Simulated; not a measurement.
According to DFT-PBEsol with PAW potentials, Be in the bcc (W type) structure (Im-3m) relaxes to a = 2.492 Å.

Electronic character: metallic (no gap).

The bulk modulus is 125 GPa. The relaxed-ion elastic constants in GPa are C11 = 181, C12 = 96.9, C44 = 211. The elastic constants imply a Debye temperature near 1260 K.

The workflow started from a Materials Project entry (that database holds measured and hypothetical structures alike); the Crystallography Open Database copy checked does not list it. It is not the phase usual at ambient conditions (space group No. 194). Symmetry was held in the PBEsol relaxation; its stability against distortions is not shown here. As this level gives no gap, shear constants depend on the k-mesh and smearing (Fermi–Dirac, 0.1 eV here).

Potentials: the earlier of the program's two PAW sets. The files were generated under PBE; for other functionals the program regenerates the frozen cores, and for LDA and PBEsol the local potential too.
